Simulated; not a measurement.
One crystal and one scan (energy against volume) at two levels, PBEsol (plane waves to 420 eV, PAW, scalar-relativistic) and r2SCAN (plane waves to 500 eV, PAW, scalar-relativistic), each from its own relaxed cell and on its own mesh. The cell shown is that of PBEsol.

CsSnBr3 (cubic perovskite)

```yaml
crystal:
  lattice:
    - [5.76450, 0.00000, 0.00000]
    - [0.00000, 5.76450, 0.00000]
    - [0.00000, 0.00000, 5.76450]
  atoms:
    - { symbol: Cs, position: [0.00000, 0.00000, 0.00000] }
    - { symbol: Sn, position: [0.50000, 0.50000, 0.50000] }
    - { symbol: Br, position: [0.00000, 0.50000, 0.50000] }
    - { symbol: Br, position: [0.50000, 0.50000, 0.00000] }
    - { symbol: Br, position: [0.50000, 0.00000, 0.50000] }
```

Equation-of-state scan: isotropic scaling of the cell above, V₀ being its volume. Symmetry pins the atoms to their sites.

Energies are smeared free energies. CsSnBr3 was placed on the cubic-perovskite prototype, the phase it is known to take around room temperature and above; the calculations are static. The PBEsol scan starts at 0.94 V₀ and the r2SCAN scan at 0.90 V₀, so part of a small difference in B₀′ can come from the range of the fit. CsSnBr3 was relaxed with its symmetry unable to fall. Percentages come from the unrounded values.

Results of PBEsol:

- Lattice constant a (Å): 5.764
- Pressure derivative B₀′ (fit): 4.2

Q: What does r2SCAN give for the same quantities?

A: 
```tsv
quantity	r2SCAN	PBEsol − r2SCAN
Lattice constant a (Å)	5.828	-0.064 (-1.1 %)
Pressure derivative B₀′ (fit)	4.5	-0.3 (-5 %)
```

PBEsol gives the lower value for: lattice constant a; pressure derivative B₀′.

(Under strain, the slope of the energy per volume gives the stress and its curvature an elastic modulus.)
